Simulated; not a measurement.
### Question
Each is relaxed and computed with an electronic-structure code at the LDA level (PAW). Which is the only one with a gap?
A) AlBW, Cmcm (Al on 4c, B on 4c, W on 4c)
B) WO3, Cmcm (W on 4c, O on 4b, O on 8g)
C) W2C, Pnnm (W on 4g, C on 2a)
D) ZrGe2, Cmcm (Zr on 4c, Ge on 4c, Ge on 4c)

### Answer
B, WO3, Cmcm (W on 4c, O on 4b, O on 8g). WO3: gap 1.23 eV (indirect); AlBW: metal; W2C: metal; ZrGe2: metal. Standing as an ambient phase not checked: WO3, Cmcm (W on 4c, O on 4b, O on 8g); AlBW, Cmcm (Al on 4c, B on 4c, W on 4c); W2C, Pnnm (W on 4g, C on 2a); ZrGe2, Cmcm (Zr on 4c, Ge on 4c, Ge on 4c). All cells were relaxed under the symmetry of their starts (and spin orders); stability against distortions was not tested throughout. Rows with no word on spin ran without spin polarisation. Spin–orbit coupling is left out wherever it is not named.

Potentials: the later of the program's two PAW sets.
